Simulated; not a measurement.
Data:

ZrS2:
```yaml
crystal:
  lattice:
    - [3.59565, 0.00000, 0.00000]
    - [-1.79783, 3.11393, 0.00000]
    - [0.00000, 0.00000, 5.65255]
  atoms:
    - { symbol: Zr, position: [0.00000, 0.00000, 0.00000] }
    - { symbol: S, position: [0.33333, 0.66667, 0.25676] }
    - { symbol: S, position: [0.66667, 0.33333, 0.74324] }
```

This is the LDA-relaxed structure.

### Question
All from plane-wave PAW LDA, unless another level is named. Predict the band gap.

### Answer
0.47 eV (indirect).

### Question
Give the smallest direct gap on the standard path.

### Answer
1.29 eV.

### Question
Predict the formation energy from the elements (no fitted shifts).

### Answer
-1.60 eV/atom.

### Question
And the conduction-band minimum?

### Answer
at L (3 equivalent valleys).

### Question
Next, the valence-band maximum?

### Answer
at Γ.

Space group P-3m1 (CdI2 type). Symmetry was held in the LDA relaxation. No spin polarisation was allowed. A crystal of weakly bound layers computed without a dispersion correction: the cell and the soft elastic constants depend strongly on that. The references are the lowest solids computed at this level, not always the standard phases. Spin–orbit coupling is left out wherever it is not named.

Potentials: the later of the program's two PAW sets.
